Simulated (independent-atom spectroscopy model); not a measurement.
Ion backscattering of LaTiGe₃

Material: LaTiGe₃, density 6.586 g/cm³ (from a DFT-relaxed cell). Calculated for a thin film: kinematic factor at the mean atomic weight, Rutherford cross section in the laboratory frame with L'Ecuyer screening, area = atoms × cross section. Energy loss, isotope splitting and nuclear resonances are left out, resolution is ideal, and atoms about as light as the ion give no peak.

Conditions: 2 MeV ⁴He ions, scattering angle 170°.

```
energy (keV)  assignment  relative intensity  kinematic factor  cross section (b/sr)
        1434          Ti                14.8            0.7170                 0.626
        1607          Ge                94.7            0.8033                  1.33
        1784          La               100.0            0.8919                  4.22
```
